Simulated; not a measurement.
Does relaxation matter for the field gradients of Mg2CrIn3S8?

Start: a Materials Project structure (computed, not necessarily an observed phase), atoms as given.

Space group R-3m:H (No. 166); a = 7.5979, c = 18.4954 Å, γ = 120.00°.

```csv
site,Wyckoff,site symmetry,x,y,z
Mg,6c,3m,0.0000,0.0000,0.8752
Cr,3b,-3m,0.0000,0.0000,0.5000
In,9e,.2/m,0.1667,0.8333,0.3333
S7,18h,.m,0.1508,0.8492,0.5795
S9,6c,3m,0.0000,0.0000,0.2569
```

One atom of each set is listed; the run and its k-mesh use a cell of 14 atoms with edges of 7.57, 7.57, 7.57 Å.

Computed with an electronic-structure code: DFT, PBE, plane waves and PAW, scalar-relativistic, collinear spin, 420 eV cutoff, Γ-centred 5×5×5 k-points, Fermi–Dirac smearing 0.02 eV. Start moments as typed (μB): 3 on each Cr, none on the rest.

The largest force at the start is 0.038 eV/Å. Relaxing the ions at fixed cell moves them by 0.012 Å at most (atom 2, Mg) and 0.008 Å rms.

```json
{"site": "Mg", "moved (Å)": "0.012", "first shell before": "4 S at 2.44–2.50 Å", "first shell after": "4 S at 2.44–2.50 Å", "V_zz before (10²¹ V/m²)": "0.19", "η before": "0.00"}
{"site": "Cr", "moved (Å)": "0.000", "first shell before": "6 S at 2.47 Å", "first shell after": "6 S at 2.47 Å", "V_zz before (10²¹ V/m²)": "-0.51", "η before": "0.00"}
{"site": "In", "moved (Å)": "0.000", "first shell before": "6 S at 2.61–2.65 Å", "first shell after": "6 S at 2.60–2.65 Å", "V_zz before (10²¹ V/m²)": "2.56", "η before": "0.53"}
{"site": "S7", "moved (Å)": "0.008", "first shell before": "1 Cr at 2.47 Å, 1 Mg at 2.50 Å, 2 In at 2.65 Å", "first shell after": "1 Cr at 2.47 Å, 1 Mg at 2.50 Å, 2 In at 2.65 Å", "V_zz before (10²¹ V/m²)": "1.67", "η before": "0.07"}
{"site": "S9", "moved (Å)": "0.010", "first shell before": "1 Mg at 2.44 Å, 3 In at 2.61 Å", "first shell after": "1 Mg at 2.44 Å, 3 In at 2.60 Å", "V_zz before (10²¹ V/m²)": "-0.53", "η before": "0.00"}
```

Q: What are V_zz and η after the relaxation?

A: 

```
site  V_zz after  η after  change of V_zz
  Mg        0.18     0.00           -0.01
  Cr       -0.50     0.00           +0.01
  In        2.77     0.63           +0.21
  S7        1.62     0.09           -0.05
  S9       -0.62     0.00           -0.09
```

The largest change of V_zz is on In, from 2.56 to 2.77. In per cent, |V_zz| changes by -4 on Cr, +8 on In, -3 to +19 on S (all sites that start above 0.5).

Without spin–orbit coupling (the program notes it for In) the gradients can shift by some per cent, and by up to a factor of two, as the program warns. All moments are parallel here, as the start or the cell imposes; many such compounds order antiparallel, where fields and spin densities carried over to other atoms largely cancel. The magnetic order is the one that the run reached from its start moments, not necessarily the measured one.

Cost: of two timed runs behind this (inputs of 14 atoms), the shorter took 2.3 min of wall time and the longer 3.8 min, on one thread of Arm Neoverse V1. Launch command: `dft run input.yaml --threads 1 --pin off --max-ram 3072MiB --backend cpu --events-out ev --progress --plain --runs-dir out`. The hosts were shared, so the times are rough. The program was a development build.
